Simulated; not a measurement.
A run. Input:

Input:
```yaml
crystal:
  lattice:
    - [3.8526838409, 0.0, 0.0]
    - [-1.9263419204, 3.3365220789, 0.0]
    - [0.0, 0.0, 6.3425283449]
  atoms:
    - { symbol: Ca, position: [0.3333333333, 0.6666666667, 0.25] }
    - { symbol: Ca, position: [0.6666666667, 0.3333333333, 0.75] }
kpoints:
  mp_grid: { grid: [12, 12, 7] }
  band_path:
    path:
      - [[0.0, 0.0, 0.0], [0.5, 0.0, 0.0], [0.3333333333, 0.3333333333, 0.0], [0.0, 0.0, 0.0], [0.0, 0.0, 0.5], [0.5, 0.0, 0.5], [0.3333333333, 0.3333333333, 0.5], [0.0, 0.0, 0.5]]  # Γ-M-K-Γ-A-L-H-A
      - [[0.5, 0.0, 0.5], [0.5, 0.0, 0.0]]  # L-M
      - [[0.3333333333, 0.3333333333, 0.5], [0.3333333333, 0.3333333333, 0.0]]  # H-K
    npoints: 12
basis: { xc_grid: 2 }
hamiltonian:
  xc: pbesol
  pseudopotentials: { kind: paw }
scf:
  n_extra_bands: 8
  convergence: { dr2_threshold: 0.0000000001 }
  occupations: { method: gaussian, width: 0.1 }
checkpoint: { write: metal.run }
output:
  forces: true
  stress: true
  eigenvalues: true
  cutoff_correction: 700 eV
  dos:
    e_range: [-15.0, 12.0]
    de: 0.05
    nscf_kmesh: { grid: [19, 19, 10] }
    projected: { site_lists: { cell: [Ca] } }
```

Output (shortened):

```
Pseudopotential: Ca, paw, valence charge 10
Functional definition: PBEsol
Crystal: 2 atoms, lattice volume = 81.530 Å³
Basis set: ecut = 420 eV, 1617 PW (Γ), exchange–correlation on 54×54×90 points (8 copies of the dense FFT grid, shifted against one another)
Bands: 18, of which v1, the nominal top of the filled ones, is band 10 counted from 1 (9 counted from 0)
Symmetry: 24 space group operations
Space group: P63/mmc (ITA 194), of the structure as read, at distance tolerance 4.3e-5 Å
k-points: 76 of 1008
SCF iter   1: F=—  HF=-3587.465487 eV  |F-HF|=—  |Δ(HF+E_count)|=         —  Δρ=2.50e-3  dr2=6.89e-3  ethr=1.77e-3  ⟨swp⟩=7.2  Hψ=8659  notcnv=0
preconditioner: auto → Kerker (q_TF=auto, 2.159 Å⁻¹)
SCF iter   2: F=—  HF=-3587.464526 eV  |F-HF|=—  |Δ(HF+E_count)|=   9.61e-4  Δρ=1.36e-3  dr2=2.48e-3  ethr=3.45e-5  ⟨swp⟩=1.1  Hψ=2003  notcnv=0
SCF iter   3: F=—  HF=-3587.463935 eV  |F-HF|=—  |Δ(HF+E_count)|=   5.91e-4  Δρ=3.55e-4  dr2=2.26e-4  ethr=1.24e-5  ⟨swp⟩=2.8  Hψ=1819  notcnv=0
SCF iter   4: F=—  HF=-3587.463881 eV  |F-HF|=—  |Δ(HF+E_count)|=   5.43e-5  Δρ=6.57e-5  dr2=1.71e-6  ethr=1.13e-6  ⟨swp⟩=1.9  Hψ=1296  notcnv=0
SCF iter   5: F=—  HF=-3587.463879 eV  |F-HF|=—  |Δ(HF+E_count)|=   2.01e-6  Δρ=1.21e-5  dr2=1.91e-7  ethr=8.53e-9  ⟨swp⟩=2.0  Hψ=1882  notcnv=0
SCF iter   6: F=—  HF=-3587.463879 eV  |F-HF|=—  |Δ(HF+E_count)|=   3.17e-9  Δρ=2.35e-6  dr2=4.92e-9  ethr=9.55e-10  ⟨swp⟩=1.2  Hψ=1199  notcnv=0
SCF iter   7: F=—  HF=-3587.463879 eV  |F-HF|=—  |Δ(HF+E_count)|=   2.04e-9  Δρ=4.69e-7  dr2=2.81e-10  ethr=2.46e-11  ⟨swp⟩=1.9  Hψ=1311  notcnv=0
SCF iter   8: F=-3587.463879 eV  HF=-3587.463879 eV  |F-HF|=4.55e-12  |Δ(HF+E_count)|=  3.37e-11  Δρ=1.17e-7  dr2=1.66e-11  ethr=1.00e-12  ⟨swp⟩=8.0  Hψ=5565  notcnv=0
SCF 1 converged in 8 iterations: F = -3587.463879 eV  dr2 = 1.66e-11
NSCF: frozen V_eff on 111 k-points
NSCF: frozen V_eff on 240 k-points
SCF converged after 8 iterations
Free energy (F): -3587.463879 eV
Harris-Foulkes:  -3587.463879 eV  (|F-HF|=4.55e-12)
Internal energy: -3587.454293 eV  (E = F + TS)
E sigma→0 (E₀):  -3587.459086 eV
Entropy (-TS):   -0.009585 eV (-4.793 meV/atom)
Estimated correction to a cutoff of 700 eV: -0.000145 eV
Fermi energy:    5.180243 eV
--- Per-component energies (eV) ---
  E_band       = -343.835729
  E_kinetic    = 551.004940
  E_local      = -1677.308631  (includes V_loc(G=0)·N_el)
  E_nonlocal   = 129.465257
  E_hartree    = 559.573545
  E_xc         = -268.586528
  E_vxc        = -336.520826  (∫ρ·V_xc dr)
  E_paw        = -1673.446589  (= ΣΔE_a)
  E_vpaw       = -129.623677  (= ΣTr[D̂ρ^β])
  E_aug_tail   = -0.000011  (compensation charges beyond the density's cutoff)
  E_ewald      = -1208.393865
  E_core_change = 0.237589  (= ΣΔE_core)
  E_smearing   = -0.009585  (= −TS)
  E_closure    = 0.000000  (closes the sum)
  Σ components = -3587.463879   (vs F -3587.463879, Δ=0.00e0)
  [band-id]    e_kinetic+e_local+e_nonlocal+2·e_hartree+e_vxc+e_vpaw+e_augmentation_tail = -343.835859   (vs E_band -343.835729, Δ=-1.30e-4)
--- Forces (eV/Å), atoms counted from 1 ---
  atom   1  Ca     0.00000000     0.00000000     0.00000000
  atom   2  Ca     0.00000000     0.00000000     0.00000000
  max |Σ_I F_I| component: 6.94e-18 eV/Å
--- Stress (GPa, compression-positive) ---
        0.000552       0.000000       0.000000
        0.000000       0.000552       0.000000
        0.000000       0.000000       0.003025
  P = ⅓ Tr σ = 0.0014 GPa (0.014 kbar)
--- Band table (eV; the first three rows and the last of 76) ---
  k-point 0: bands = ["-36.6437", "-36.6279", "-17.7847", "-17.6562", "-17.6562", "-17.6352", "-17.6352", "-17.6285", "1.0215", "4.0670", "4.9509", "7.4395", "7.4826", "7.4826", "7.7993", "7.7993", "8.2307", "8.2307"]
  k-point 1: bands = ["-36.6429", "-36.6287", "-17.7771", "-17.6551", "-17.6551", "-17.6364", "-17.6363", "-17.6363", "1.1104", "3.6603", "5.2992", "7.3535", "7.4576", "7.4576", "7.7499", "7.7499", "8.3226", "8.3226"]
  k-point 2: bands = ["-36.6407", "-36.6309", "-17.7558", "-17.6584", "-17.6522", "-17.6522", "-17.6392", "-17.6392", "1.3725", "2.9953", "5.8211", "7.1104", "7.4276", "7.4276", "7.6361", "7.6361", "8.5396", "8.5396"]
  k-point 75: bands = ["-36.6231", "-36.6231", "-17.7588", "-17.7588", "-17.7372", "-17.7272", "-17.6615", "-17.6615", "5.2128", "5.3752", "5.4229", "5.4229", "5.7862", "5.7862", "7.8016", "8.1405", "9.1009", "9.1009"]
```

Cost: around 24 core-seconds (rough) on shared cores.

Space group P6_3/mmc (hcp (Mg type)). The workflow started from an entry of the Crystallography Open Database (COD, 723 K), which files this formula under 3 space groups. It is not the phase usual at ambient conditions (space group No. 225). Symmetry was held in the PBEsol relaxation; whether a distortion lowers the energy is not shown.

Potentials: the later of the program's two PAW sets.

The program is a plane-wave DFT code.
